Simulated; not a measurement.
## ThSi₂ in the MoSi2-type structure

Level of theory: DFT, PBEsol, scalar-relativistic, no spin polarisation; plane waves to 420 eV with PAW datasets, 12×12×12 k-mesh, Gaussian smearing of 0.05 eV; PAW files: the program's generated set soft_2.

```xyz
3
Lattice="-1.7056 1.7056 5.1151 1.7056 -1.7056 5.1151 1.7056 1.7056 -5.1151" Properties=species:S:1:pos:R:3 pbc="T T T"
Th    0.0000    0.0000    0.0000
Si    0.0000    0.0000    3.0290
Si    0.0000    0.0000    7.2012
```

The start was a prototype's sites filled with these elements. The Crystallography Open Database lists the compound in space group P6/mmm, so this is a trial structure.

Cell and atoms are those of this level's equilibrium.

The cell has space group I4/mmm (read at 0.01 Å). In it the stress is 0.10, 0.10, 0.08, 0.00, 0.00, 0.00 GPa and the largest force component 0.001 eV/Å. Each change below starts from this cell, without further relaxation. Stress is in GPa, positive in compression, in the order xx, yy, zz, yz, xz, xy; energies are counted from the cell above and are free energies with the smearing's entropy, which match forces and stress in a metal.

Task: What happens when atom 1 (Th) is moved by 0.08 Å along y?

Result: The energy changes by 9.0 meV per cell, and the force on it along the shift is -0.225 eV/Å (−F/u = 2.81 eV/Å²). Stress: 0.24, 0.05, 0.21, 0.00, 0.00, 0.00.
| atom | Fx (eV/Å) | Fy | Fz |
| --- | --- | --- | --- |
| Th1 | 0.000 | -0.225 | 0.000 |
| Si2 | 0.000 | 0.112 | -0.010 |
| Si3 | 0.000 | 0.112 | 0.010 |
In a harmonic crystal the energy would rise by −½F·u = ½ × 2.81 × 0.08² eV = 9.0 meV, which matches.

Task: A single strain component, atoms carried along, gave the stress -5.21, -1.29, -1.39, 0.00, 0.00, 0.00. Which component, and about how large?

Result: An engineering strain of 3 % in xx; the energy changes by 29.3 meV per cell.

Spin–orbit coupling, which matters for such heavy elements, is left out.

Time and hardware: 3 timed runs behind this (PBEsol single point; inputs of 3 atoms) took 5.2 to 10 s of wall time each, on 4 threads (processor not recorded). The program was a development build.
